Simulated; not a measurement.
AlRh (CsCl type, Pm-3m) at seven volumes, r²SCAN in a plane-wave PAW code, scaled uniformly. One row is withheld.

| V (Å³/atom) | P (GPa) |
|---|---|
| 12.009 | ? |
| 12.405 | 15.27 |
| 12.801 | 7.00 |
| 13.197 | 0.00 |
| 13.592 | -5.93 |
| 13.988 | -10.96 |
| 14.384 | -15.21 |

**Question.** Fit the shown pressures and predict the withheld one.

**Answer.** P = (3/2)B₀(x^(7/2) − x^(5/2))[1 + (3/4)(B′ − 4)(x − 1)] with x = (V₀/V)^(2/3). Least squares on the six rows gives V₀ = 13.197 Å³/atom, B₀ = 215 GPa, B′ = 4.53. At V = 12.009, x = 1.0649 and P = 25.13 GPa. The run itself gave 25.02 GPa.

The first step of the workflow began from a Materials Project structure, measured or hypothetical; the Crystallography Open Database copy checked does not list it. Whether it is the stable phase at ambient conditions was not checked. The cell was relaxed with r²SCAN under the symmetry of its start; of distortions, only those at the zone centre were tested. No spin polarisation was allowed.

Potentials: the later of the program's two PAW sets.
